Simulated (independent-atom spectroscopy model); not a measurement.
# X-ray reflectivity of MgO / Al₂O₃

Simulated: specular X-ray reflectivity by Parratt recursion with Névot-Croce roughness and Henke factors; no beam divergence or background; θ is the grazing angle of incidence, not 2θ. Photon energy 17479.3 eV; layers from the top.

| layer | density (g/cm³) | thickness (nm) | roughness of its top (nm) |
| --- | --- | --- | --- |
| MgO | 3.09 | 2.24 | 0.75 |
| Al₂O₃ | 3.95 | substrate | 0.75 |

(θ (°), log₁₀ R): (0.100, 0.00), (0.150, -0.97), (0.200, -1.88), (0.250, -2.49), (0.300, -3.01), (0.350, -3.48), (0.400, -3.89), (0.450, -4.25), (0.500, -4.54), (0.550, -4.77), (0.600, -4.98), (0.650, -5.17), (0.700, -5.38), (0.750, -5.60), (0.800, -5.85), (0.850, -6.12), (0.900, -6.41), (0.950, -6.72), (1.000, -7.06), (1.050, -7.42), (1.100, -7.81), (1.150, -8.22), (1.200, -8.66)

The reflectivity stays below one half from 0.15° on. Away from its ends the grid shows no minima deeper than 0.02 in log₁₀ R, and log₁₀ R is -8.7 at 1.2°.
